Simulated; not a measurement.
A short materials screen. For a tunnel junction or a leaky gate film, the slowest evanescent state at the electrodes' Fermi level sets the resistance.

α-quartz SiO2 serves as the reference. The Fermi level is put at mid-gap. Of the planes computed for each crystal, the one with the slowest decay is listed. Wanted: the thickness for 8 decades of attenuation, and how many decades a 1.5 nm film gains over the reference.

Computed with a plane-wave PAW program, with an older set of its potentials. plane, in the cell as filed, gap, decay constant k, slowest state: r²SCAN, complex band structure, on cells taken as filed or relaxed beforehand.

Whether these are the forms stable at ambient conditions was not checked: CdCO3 (R-3c, hR10); AlBO3 (R-3c, hR10); LaGaO3 (R-3c, hR10); LaSF (P4/nmm, tP6). Cells under pressure at the level used (negative: too large): AlBO3 (R-3c, hR10) −7 GPa, LaGaO3 (R-3c, hR10) −5 GPa. Spin–orbit coupling is left out unless named; no shift is given for CdCO3 (R-3c, hR10), LaGaO3 (R-3c, hR10), LaSF (P4/nmm, tP6).

| crystal | plane, in the cell as filed | gap on the mesh (eV) | k at mid-gap (1/Å) | planes computed | slowest state |
|---|---|---|---|---|---|
| CdCO3 (R-3c, hR10) | (110) | 3.44 | 0.361 | 3 | at Γ |
| α-quartz SiO2, reference | (111) | 6.61 | 0.496 | 2 | at Γ |
| AlBO3 (R-3c, hR10) | (110) | 6.75 | 0.449 | 3 | at Γ |
| LaGaO3 (R-3c, hR10) | (001) | 4.07 | 0.329 | 3 | at Γ |
| LaSF (P4/nmm, tP6) | (110) | 1.86 | 0.210 | 4 | at Γ |

Definitions used: decades per nm = 2k × 10 Å/ln 10 = 8.686 k; thickness = 8/(decades per nm); extra decades of a 1.5 nm film = 1.5 × (row − reference).

Question: From the table, find decades per nm, thickness and decades beyond the reference for CdCO3 (R-3c, hR10).

Answer: 
1. decades per nm: 8.686 × 0.361 = 3.136
2. thickness: 8/3.136 = 2.55 nm
3. decades beyond the reference: 1.5 × (3.136 − 4.308) = −1.8

Question: Which order results for decades per nm (highest first)?

Answer: The same steps for every row:

```
crystal                   decades per nm  thickness (nm)  decades beyond the reference
------------------------  --------------  --------------  ----------------------------
CdCO3 (R-3c, hR10)                 3.136            2.55                          −1.8
α-quartz SiO2, reference           4.308            1.86                           0.0
AlBO3 (R-3c, hR10)                 3.900            2.05                          −0.6
LaGaO3 (R-3c, hR10)                2.858            2.80                          −2.2
LaSF (P4/nmm, tP6)                 1.824            4.39                          −3.7
```

Ranking by decades per nm, highest first: α-quartz SiO2 (4.308 ± 0.26), AlBO3 (R-3c, hR10) (3.900 ± 0.23), CdCO3 (R-3c, hR10) (3.136 ± 0.19), LaGaO3 (R-3c, hR10) (2.858 ± 0.17), LaSF (P4/nmm, tP6) (1.824 ± 0.11). The ± follows from allowances picked for this note (decay constant k 6 %), carried to first order and added in quadrature; ≈ joins neighbours closer than their two ± added in quadrature. 0 of the 4 others clearly beat the reference on this figure.

The gaps are the functional's own, as a rule smaller than measured ones, and k shrinks with them; planes not computed could decay more slowly; interface matching and symmetry filtering by the electrodes are not included. Where several phases of a formula are at hand, those over 0.1 eV/atom above the lowest were not drawn (by r²SCAN where it compared them, else by the largest value; a layered or molecular lowest phase counts only with a dispersion term); other phases could lie lower still. Crystals of Pb, Bi, Tl or Hg, those whose gap spin–orbit coupling moves by over 0.3 eV, and those of Te, I or Sb with no such test at hand were not drawn. Rows were sampled with a lean to familiar crystals, related or not, whatever their agreement with measurement; tables with many equal figures were not kept. Limits of the draw: gap over 1 eV, no layered crystals, primitive or conventional cells alone; no unfamiliar magnets, and cubic perovskites only if shown or known to be stable. As a rule kept out of such tables: 4f compounds, open-shell compounds run without a Hubbard term, cells found unstable in the tests at hand, cells close to a higher symmetry, and runs set to a pressure or over 12 % in volume from the crystal's fullest run.
